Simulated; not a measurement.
A run. Input:

Input:
```yaml
crystal:
  lattice:
    - [-3.3232671521, 3.3232671521, 3.0073576236]
    - [3.3232671521, -3.3232671521, 3.0073576236]
    - [3.3232671521, 3.3232671521, -3.0073576236]
  atoms:
    - { symbol: Hf, position: [0.0, 0.0, 0.0] }
    - { symbol: Hf, position: [0.75, 0.25, 0.5] }
    - { symbol: Si, position: [0.25, 0.75, 0.5] }
    - { symbol: Si, position: [0.5, 0.5, 0.0] }
    - { symbol: O, position: [0.1347296866, 0.3189099307, 0.8158197559] }
    - { symbol: O, position: [0.0689099307, 0.7530901748, 0.6841802441] }
    - { symbol: O, position: [0.5030901748, 0.3189099307, 0.1841802441] }
    - { symbol: O, position: [0.0689099307, 0.3847296866, 0.3158197559] }
    - { symbol: O, position: [0.6152703134, 0.9310900693, 0.6841802441] }
    - { symbol: O, position: [0.6810900693, 0.8652703134, 0.1841802441] }
    - { symbol: O, position: [0.2469098252, 0.9310900693, 0.3158197559] }
    - { symbol: O, position: [0.6810900693, 0.4969098252, 0.8158197559] }
kpoints:
  mp_grid: { grid: [6, 6, 6] }
  band_path:
    path:
      - [[0.0, 0.0, 0.0], [0.0, 0.0, 0.5], [-0.5, 0.5, 0.5], [0.0, 0.0, 0.0], [0.4547291345, 0.4547291345, -0.4547291345]]  # Γ-X-M-Γ-Z
      - [[-0.4547291345, 0.5452708655, 0.4547291345], [-0.5, 0.5, 0.5]]  # Z_0-M
      - [[0.0, 0.0, 0.5], [0.25, 0.25, 0.25], [0.0, 0.5, 0.0], [0.0, 0.0, 0.0]]  # X-P-N-Γ
      - [VBM, CBM]
    npoints: 14
basis: { xc_grid: 2 }
hamiltonian:
  xc: pbe
  pseudopotentials: { paw: { folder: ./paw }, kind: paw }
scf:
  n_extra_bands: 24
  convergence: { dr2_threshold: 0.0000000001 }
  occupations: { method: fixed }
checkpoint: { write: static.run }
output:
  forces: true
  stress: true
  eigenvalues: true
  cutoff_correction: 700 eV
  dos:
    e_range: [-15.0, 12.0]
    de: 0.05
    nscf_kmesh: { grid: [10, 10, 10] }
    projected: { site_lists: { cell: [Hf, O, Si] } }
```

Output (shortened):

```
Pseudopotential: Hf, paw, valence charge 26
Pseudopotential: Si, paw, valence charge 4
Pseudopotential: O, paw, valence charge 6
Functional definition: PBE
Crystal: 12 atoms, lattice volume = 132.854 Å³
Basis set: ecut = 420 eV, 2547 PW (Γ), exchange–correlation on 80×80×80 points (8 copies of the dense FFT grid, shifted against one another)
Bands: 78, of which v1, the nominal top of the filled ones, is band 54 counted from 1 (53 counted from 0)
Symmetry: 16 space group operations
Space group: I41/amd (ITA 141), of the structure as read, at distance tolerance 5.1e-5 Å
k-points: 30 of 216
SCF iter   1: F=—  HF=-37280.891248 eV  |F-HF|=—  |Δ(HF+E_count)|=         —  Δρ=1.09e-1  dr2=2.34e1  ethr=3.10e-3  ⟨swp⟩=4.9  Hψ=8024  notcnv=0  defer=588
preconditioner: auto → Resta (q_TF=auto, 2.636 Å⁻¹)
SCF iter   2: F=—  HF=-37274.618344 eV  |F-HF|=—  |Δ(HF+E_count)|=    6.27e0  Δρ=4.68e-2  dr2=3.40e0  ethr=3.10e-3  ⟨swp⟩=3.0  Hψ=4614  notcnv=0  defer=647
SCF iter   3: F=—  HF=-37273.664059 eV  |F-HF|=—  |Δ(HF+E_count)|=   9.54e-1  Δρ=2.53e-2  dr2=6.39e-1  ethr=3.10e-3  ⟨swp⟩=2.0  Hψ=3288  notcnv=0  defer=634
SCF iter   4: F=—  HF=-37273.412744 eV  |F-HF|=—  |Δ(HF+E_count)|=   2.51e-1  Δρ=1.03e-2  dr2=8.65e-2  ethr=5.92e-4  ⟨swp⟩=2.5  Hψ=3691  notcnv=0  defer=644
SCF iter   5: F=—  HF=-37273.469358 eV  |F-HF|=—  |Δ(HF+E_count)|=   5.66e-2  Δρ=1.89e-3  dr2=6.18e-3  ethr=8.01e-5  ⟨swp⟩=2.1  Hψ=4111  notcnv=0  defer=643
SCF iter   6: F=—  HF=-37273.470340 eV  |F-HF|=—  |Δ(HF+E_count)|=   9.82e-4  Δρ=1.61e-3  dr2=2.07e-3  ethr=5.72e-6  ⟨swp⟩=2.0  Hψ=3451  notcnv=0  defer=659
SCF iter   7: F=—  HF=-37273.469565 eV  |F-HF|=—  |Δ(HF+E_count)|=   7.75e-4  Δρ=4.03e-4  dr2=2.03e-4  ethr=1.91e-6  ⟨swp⟩=2.0  Hψ=3540  notcnv=0  defer=660
SCF iter   8: F=—  HF=-37273.469913 eV  |F-HF|=—  |Δ(HF+E_count)|=   3.48e-4  Δρ=7.13e-5  dr2=7.06e-6  ethr=1.88e-7  ⟨swp⟩=2.0  Hψ=3480  notcnv=0  defer=548
SCF iter  12: F=-37273.469890 eV  HF=-37273.469890 eV  |F-HF|=2.18e-11  |Δ(HF+E_count)|=  7.79e-10  Δρ=1.05e-7  dr2=1.35e-11  ethr=1.00e-12  ⟨swp⟩=13.6  Hψ=13875  notcnv=0
SCF 1 converged in 12 iterations: F = -37273.469890 eV  dr2 = 1.35e-11
NSCF: frozen V_eff on 30 k-points
NSCF: frozen V_eff on 30 k-points
NSCF: frozen V_eff on 30 k-points
NSCF: frozen V_eff on 30 k-points
NSCF: frozen V_eff on 22 k-points
NSCF: frozen V_eff on 7 k-points
NSCF: frozen V_eff on 23 k-points
NSCF: frozen V_eff on 12 k-points
NSCF: frozen V_eff on 20 k-points
NSCF: frozen V_eff on 1 k-points
NSCF: frozen V_eff on 13 k-points
NSCF: frozen V_eff on 130 k-points
NSCF: frozen V_eff on 102 k-points
SCF converged after 12 iterations
Free energy (F): -37273.469890 eV
Harris-Foulkes:  -37273.469890 eV  (|F-HF|=2.18e-11)
Internal energy: -37273.469890 eV  (E = F + TS)
E sigma→0 (E₀):  -37273.469890 eV
Estimated correction to a cutoff of 700 eV: -0.037655 eV
Fermi energy:    8.999144 eV
--- Per-component energies (eV) ---
  E_band       = -325.920090
  E_kinetic    = 2255.891620
  E_local      = -18614.659764  (includes V_loc(G=0)·N_el)
  E_nonlocal   = 590.777220
  E_hartree    = 8628.853729
  E_xc         = -1220.464483
  E_vxc        = -1338.598874  (∫ρ·V_xc dr)
  E_paw        = -17726.963465  (= ΣΔE_a)
  E_vpaw       = -477.044221  (= ΣTr[D̂ρ^β])
  E_aug_tail   = 0.006537  (compensation charges beyond the density's cutoff)
  E_ewald      = -11186.911285
  E_smearing   =  0.000000  (= −TS)
  E_closure    =  0.000000  (closes the sum)
  Σ components = -37273.469890   (vs F -37273.469890, Δ=0.00e0)
  [band-id]    e_kinetic+e_local+e_nonlocal+2·e_hartree+e_vxc+e_vpaw+e_augmentation_tail = -325.920023   (vs E_band -325.920090, Δ=6.69e-5)
--- Forces (eV/Å), atoms counted from 1 ---
  atom   1  Hf     0.00000000     0.00000000     0.00000000
  atom   2  Hf     0.00000000     0.00000000     0.00000000
  atom   3  Si     0.00000000     0.00000000     0.00000000
  atom   4  Si     0.00000000     0.00000000     0.00000000
  atom   5  O      0.00000000     0.00003457    -0.00035379
  atom   6  O     -0.00003457     0.00000000    -0.00035379
  atom   7  O      0.00000000    -0.00003457    -0.00035379
  atom   8  O      0.00003457     0.00000000    -0.00035379
  atom   9  O      0.00000000    -0.00003457     0.00035379
  atom  10  O     -0.00003457     0.00000000     0.00035379
  atom  11  O      0.00000000     0.00003457     0.00035379
  atom  12  O      0.00003457     0.00000000     0.00035379
  max |Σ_I F_I| component: 9.92e-18 eV/Å
--- Stress (GPa, compression-positive) ---
       -0.003381       0.000000       0.000000
        0.000000      -0.003381       0.000000
        0.000000       0.000000      -0.010168
  P = ⅓ Tr σ = -0.0056 GPa (-0.056 kbar)
--- Band table (eV; the first three rows and the last of 30) ---
  k-point 0: bands = ["-51.5546", "-51.5473", "-20.2986", "-20.2986", "-20.2307", "-20.2214", "-20.1390", "-20.1390", "-10.0211", "-9.0265", "-8.2532", "-8.1414", "-7.6737", "-7.6737", "-7.6433", "-7.6433", "-1.4320", "-1.4286", "-1.4245", "-1.4245", …
  k-point 1: bands = ["-51.5541", "-51.5478", "-20.3036", "-20.2886", "-20.2360", "-20.2143", "-20.1505", "-20.1357", "-9.9295", "-9.0436", "-8.2178", "-8.1199", "-7.7258", "-7.7258", "-7.7061", "-7.6803", "-1.4341", "-1.4274", "-1.4272", "-1.4220", …
  k-point 2: bands = ["-51.5527", "-51.5491", "-20.3046", "-20.2652", "-20.2610", "-20.1824", "-20.1814", "-20.1374", "-9.6830", "-9.1368", "-8.1249", "-8.0640", "-7.8796", "-7.8428", "-7.7855", "-7.7743", "-1.4350", "-1.4322", "-1.4248", "-1.4248", …
  k-point 29: bands = ["-51.5509", "-51.5509", "-20.3104", "-20.3104", "-20.2271", "-20.2271", "-20.1287", "-20.1287", "-9.4698", "-9.4698", "-8.2893", "-8.2893", "-7.7466", "-7.7466", "-7.5851", "-7.5851", "-1.4281", "-1.4281", "-1.4255", "-1.4255", …
```

Cost: roughly 5 core-minutes on shared cores.

Space group I4_1/amd. The PBE relaxation kept the symmetry of its start. The run is not spin-polarised. Scalar-relativistic: spin–orbit coupling is off unless named, which matters more the heavier the elements.

Potentials: the earlier of the program's two PAW sets.

The program is a plane-wave DFT code.
